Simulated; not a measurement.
Input:

Input:
```yaml
crystal:
  lattice:
    - [5.9691033612, 3.4462634324, 2.3860000002]
    - [-5.9691033612, 3.4462634324, 2.3860000002]
    - [0.0, -6.8925268648, 2.3860000002]
  atoms:
    - { symbol: Sn, position: [0.0171, 0.71491, 0.51876] }
    - { symbol: Sn, position: [0.9829, 0.28509, 0.48124] }
    - { symbol: Sn, position: [0.51876, 0.0171, 0.71491] }
    - { symbol: Sn, position: [0.48124, 0.9829, 0.28509] }
    - { symbol: Sn, position: [0.71491, 0.51876, 0.0171] }
    - { symbol: Sn, position: [0.28509, 0.48124, 0.9829] }
    - { symbol: Sn, position: [0.71285, 0.71285, 0.71285] }
    - { symbol: Sn, position: [0.28715, 0.28715, 0.28715] }
kpoints:
  mp_grid: { grid: [6, 6, 6] }
basis: { xc_grid: 2 }
hamiltonian:
  xc: pbe
  pseudopotentials: { paw: { folder: ./paw }, kind: paw }
scf:
  occupations: { method: gaussian, width: 0.1 }
relax:
  f_tol: 0.02
  max_steps: 150
  cell: {}
output: { eigenvalues: true }
```

Output (shortened):

```
Pseudopotential: Sn, paw, valence charge 14
Functional definition: PBE
Crystal: 8 atoms, lattice volume = 294.496 Å³
Basis set: ecut = 420 eV, 5737 PW (Γ), exchange–correlation on 100×100×100 points (8 copies of the dense FFT grid, shifted against one another)
Bands: 68, of which v1, the nominal top of the filled ones, is band 56 counted from 1 (55 counted from 0)
Symmetry: 6 space group operations
Space group: R-3 (ITA 148), of the structure as read, at distance tolerance 6.7e-5 Å
k-points: 40 of 216
SCF 1 converged in 10 iterations: F = -48193.282355 eV  dr2 = 1.95e-8
relax step   1: F+E_penalty+E_count = -48193.28235471 eV  Δ(F+E_penalty+E_count) = +0.000e0 eV  max|allowed force component| = 1.317e-1 eV/Å  Δτ_max = 0.0000 Å  P = -3.123 GPa  Ω = 294.496 Å³  (10 SCF iters, dr2 threshold 1.00e-7 eV, accepted)
Crystal: 8 atoms, lattice volume = 254.392 Å³
Basis set: ecut = 420 eV, 4987 PW (Γ), exchange–correlation on 100×100×100 points (8 copies of the dense FFT grid, shifted against one another)
SCF 2 converged in 7 iterations: F = -48193.646577 eV  dr2 = 1.02e-7
relax step   2: F+E_penalty+E_count = -48193.64657673 eV  Δ(F+E_penalty+E_count) = -3.642e-1 eV  max|allowed force component| = 1.600e-1 eV/Å  Δτ_max = 0.1313 Å  P = +0.985 GPa  Ω = 254.392 Å³  energy of the carried Pulay correction = +1.978e-3 eV  (7 SCF …
Crystal: 8 atoms, lattice volume = 260.173 Å³
Basis set: ecut = 420 eV, 5101 PW (Γ), exchange–correlation on 100×100×100 points (8 copies of the dense FFT grid, shifted against one another)
SCF 3 converged in 6 iterations: F = -48193.683261 eV  dr2 = 3.20e-7
relax step   3: F+E_penalty+E_count = -48193.68326082 eV  Δ(F+E_penalty+E_count) = -3.668e-2 eV  max|allowed force component| = 3.347e-2 eV/Å  Δτ_max = 0.0456 Å  P = -0.098 GPa  Ω = 260.173 Å³  energy of the carried Pulay correction = +1.675e-3 eV  (6 SCF …
Crystal: 8 atoms, lattice volume = 259.546 Å³
Basis set: ecut = 420 eV, 5077 PW (Γ), exchange–correlation on 100×100×100 points (8 copies of the dense FFT grid, shifted against one another)
SCF 4 converged in 7 iterations: F = -48193.688865 eV  dr2 = 1.59e-8
relax step   4: F+E_penalty+E_count = -48193.68886487 eV  Δ(F+E_penalty+E_count) = -5.604e-3 eV  max|allowed force component| = 3.825e-2 eV/Å  Δτ_max = 0.0533 Å  P = -0.165 GPa  Ω = 259.546 Å³  energy of the carried Pulay correction = +1.708e-3 eV  (7 SCF …
Crystal: 8 atoms, lattice volume = 257.615 Å³
Basis set: ecut = 420 eV, 5035 PW (Γ), exchange–correlation on 100×100×100 points (8 copies of the dense FFT grid, shifted against one another)
SCF 5 converged in 6 iterations: F = -48193.692946 eV  dr2 = 1.59e-7
relax step   5: F+E_penalty+E_count = -48193.69294591 eV  Δ(F+E_penalty+E_count) = -4.081e-3 eV  max|allowed force component| = 1.780e-2 eV/Å  Δτ_max = 0.0330 Å  P = -0.002 GPa  Ω = 257.615 Å³  energy of the carried Pulay correction = +1.809e-3 eV  (6 SCF …
Crystal: 8 atoms, lattice volume = 257.615 Å³
Basis set: ecut = 420 eV, 5035 PW (Γ), exchange–correlation on 96×96×96 points (8 copies of the dense FFT grid, shifted against one another)
SCF 6 converged in 6 iterations: F = -48193.691590 eV  dr2 = 3.92e-11
relax step   6: F+E_penalty+E_count = -48193.69158998 eV  Δ(F+E_penalty+E_count) = +1.356e-3 eV  max|allowed force component| = 1.780e-2 eV/Å  Δτ_max = 0.0000 Å  P = -0.006 GPa  Ω = 257.615 Å³  stress off target by 3.85e-2 GPa  SCF on the basis re-selected at …
SCF converged after 6 iterations
Free energy (F): -48193.691590 eV
Harris-Foulkes:  -48193.691590 eV  (|F-HF|=2.18e-11)
Internal energy: -48193.682331 eV  (E = F + TS)
E sigma→0 (E₀):  -48193.686960 eV
Entropy (-TS):   -0.009259 eV (-1.157 meV/atom)
Fermi energy:    8.425550 eV
--- Per-component energies (eV) ---
  E_band       = -904.028652
  E_kinetic    = 1337.013759
  E_local      = -9516.450683  (includes V_loc(G=0)·N_el)
  E_nonlocal   = 1158.535524
  E_hartree    = 4671.260943
  E_xc         = -1001.934444
  E_vxc        = -635.433592  (∫ρ·V_xc dr)
  E_paw        = -34956.205418  (= ΣΔE_a)
  E_vpaw       = -2590.217519  (= ΣTr[D̂ρ^β])
  E_aug_tail   = 0.002394  (compensation charges beyond the density's cutoff)
  E_ewald      = -9885.904407
  E_smearing   = -0.009259  (= −TS)
  E_closure    =  0.000000  (closes the sum)
  Σ components = -48193.691590   (vs F -48193.691590, Δ=0.00e0)
--- Forces (eV/Å), atoms counted from 1 ---
  atom   1  Sn     0.01779915    -0.00229896    -0.00636127
  atom   2  Sn    -0.01779915     0.00229896     0.00636127
  atom   3  Sn    -0.00690861     0.01656399    -0.00636127
  atom   4  Sn     0.00690861    -0.01656399     0.00636127
  atom   5  Sn    -0.01089053    -0.01426503    -0.00636127
  atom   6  Sn     0.01089053     0.01426503     0.00636127
  atom   7  Sn     0.00000000     0.00000000     0.00885562
  atom   8  Sn     0.00000000     0.00000000    -0.00885562
  max |Σ_I F_I| component: 1.45e-17 eV/Å
--- Stress (GPa, compression-positive) ---
        0.009894       0.000000       0.000000
        0.000000       0.009894       0.000000
        0.000000       0.000000      -0.038520
  P = ⅓ Tr σ = -0.0062 GPa (-0.062 kbar)
--- Band table (eV; the first three rows and the last of 40) ---
  k-point 0: bands = ["-13.1361", "-13.1361", "-13.1196", "-13.1196", "-13.1176", "-13.0823", "-13.0823", "-13.0662", "-13.0379", "-13.0379", "-13.0141", "-12.9798", "-12.9729", "-12.9729", "-12.9609", "-12.9412", "-12.9412", "-12.9222", "-12.9197", …
  k-point 1: bands = ["-13.1359", "-13.1324", "-13.1216", "-13.1198", "-13.1143", "-13.0830", "-13.0819", "-13.0682", "-13.0354", "-13.0252", "-13.0109", "-12.9897", "-12.9829", "-12.9744", "-12.9540", "-12.9455", "-12.9430", "-12.9328", "-12.9231", …
  k-point 2: bands = ["-13.1356", "-13.1274", "-13.1241", "-13.1160", "-13.1088", "-13.0818", "-13.0768", "-13.0708", "-13.0368", "-13.0194", "-13.0055", "-12.9993", "-12.9840", "-12.9763", "-12.9576", "-12.9464", "-12.9437", "-12.9397", "-12.9338", …
  k-point 39: bands = ["-13.1303", "-13.1236", "-13.1236", "-13.1118", "-13.0883", "-13.0883", "-13.0644", "-13.0532", "-13.0532", "-13.0370", "-13.0074", "-13.0074", "-12.9926", "-12.9771", "-12.9771", "-12.9624", "-12.9624", "-12.9202", "-12.9202", …
--- Relaxed structure (5 steps of the walk, 5 accepted, 1 SCFs on fresh bases) ---
  F+E_penalty+E_count = -48193.69158998 eV   max|allowed force component| = 1.780e-2 eV/Å   (the final SCF, on the basis selected at the relaxed cell)
  cell:  # Å, volume = 257.6145 Å³
    - [5.745084066157852, 3.316925832113265, 2.2531336925210583]
    - [-5.745084066157852, 3.316925832113265, 2.2531336925210583]
    - [-2.752172725914082e-17, -6.63385166422653, 2.2531336925210583]
  atoms:
    - { symbol: Sn, position: [0.051129258281787604, 0.740542703671043, 0.5577761678445572] }
    - { symbol: Sn, position: [0.9488707417182124, 0.2594572963289571, 0.4422238321554427] }
    - { symbol: Sn, position: [0.5577761678445573, 0.051129258281787715, 0.7405427036710428] }
    - { symbol: Sn, position: [0.4422238321554427, 0.9488707417182123, 0.2594572963289572] }
    - { symbol: Sn, position: [0.7405427036710428, 0.5577761678445571, 0.051129258281787826] }
    - { symbol: Sn, position: [0.2594572963289572, 0.4422238321554428, 0.9488707417182122] }
    - { symbol: Sn, position: [0.7181481149474653, 0.7181481149474653, 0.7181481149474653] }
    - { symbol: Sn, position: [0.28185188505253456, 0.28185188505253456, 0.28185188505253456] }
```

Cost: around 6 core-minutes (rough) on shared cores.

The start of the workflow was typed in or built on a structure type; neither database checked (COD, Materials Project) lists it. It is not the phase usual at ambient conditions (space group No. 141). The PBE relaxation kept the symmetry of its start; its stability against distortions is not shown here. Scalar-relativistic: spin–orbit coupling is off unless named, which matters more the heavier the elements.

Potentials: the earlier of the program's two PAW sets.

The program is a plane-wave DFT code.
